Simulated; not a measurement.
Cl in space group P6_3/mmc (No. 194; Cl on 2c) at seven volumes, the unnamed program at the PBE level (PAW), shape and atoms relaxed at each. One row is withheld.

| V (Å³/atom) | P (GPa) |
|---|---|
| 20.869 | 2.87 |
| 21.557 | 1.71 |
| 22.245 | 0.77 |
| 22.933 | 0.00 |
| 23.621 | ? |
| 24.309 | -1.32 |
| 24.997 | -1.84 |

Q: Fit the shown pressures and predict the withheld one.

A: P = (3/2)B₀(x^(7/2) − x^(5/2))[1 + (3/4)(B′ − 4)(x − 1)] with x = (V₀/V)^(2/3). Least squares on the six rows gives V₀ = 22.905 Å³/atom, B₀ = 25.2 GPa, B′ = 4.21. At V = 23.621, x = 0.9797 and P = -0.73 GPa. The run itself gave -0.70 GPa.

A made-up cell: these elements were put on the sites of a structure type; neither database checked (COD, Materials Project) lists it. It is not the usual solid phase (space group No. 64). Symmetry was held in the PBE relaxation; its stability against distortions is not shown here. The substance is a gas or liquid at ambient conditions. This cell holds no Cl₂ molecules: each atom has six equally near neighbours, so its stiffness is not that of molecular solid chlorine. No dispersion correction was used.

Potentials: the later of the program's two PAW sets.
